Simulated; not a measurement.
Input:

Ba2LaTaO6:
```cif
data_Ba2LaO6Ta
_chemical_formula_sum 'Ba2 La1 Ta1 O6'
_space_group_name_H-M_alt 'P 1'
_space_group_IT_number 1
_cell_length_a 6.08459
_cell_length_b 6.08459
_cell_length_c 6.16874
_cell_angle_alpha 60.107
_cell_angle_beta 119.893
_cell_angle_gamma 119.892
loop_
_space_group_symop_operation_xyz
  'x, y, z'
loop_
_atom_site_label
_atom_site_type_symbol
_atom_site_fract_x
_atom_site_fract_y
_atom_site_fract_z
_atom_site_occupancy
Ba1 Ba 0.24787 0.75213 0.74119 1
Ba2 Ba 0.75213 0.24787 0.25881 1
La1 La 0.00000 0.00000 0.00000 1
Ta1 Ta 0.50000 0.50000 0.50000 1
O1 O 0.69167 0.77036 0.68546 1
O2 O 0.30833 0.22964 0.31454 1
O3 O 0.77036 0.69167 0.31454 1
O4 O 0.22964 0.30833 0.68546 1
O5 O 0.27380 0.72620 0.20234 1
O6 O 0.72620 0.27380 0.79766 1
```

This is the r²SCAN-relaxed structure.

Task: All from DFT-r²SCAN with PAW potentials, unless another level is named. Give the Bader charges.

Result: Ba +1.58, La +2.10, Ta +3.00, O -1.38 e.

Space group C2/m. The first step of the workflow began from a Materials Project structure, measured or hypothetical; the Crystallography Open Database copy checked does not list it. Whether it is the stable phase at ambient conditions was not checked. The r²SCAN relaxation kept the symmetry of its start; whether a distortion lowers the energy is not shown. No spin polarisation was allowed. Spin–orbit coupling is left out wherever it is not named.

Potentials: the later of the program's two PAW sets.
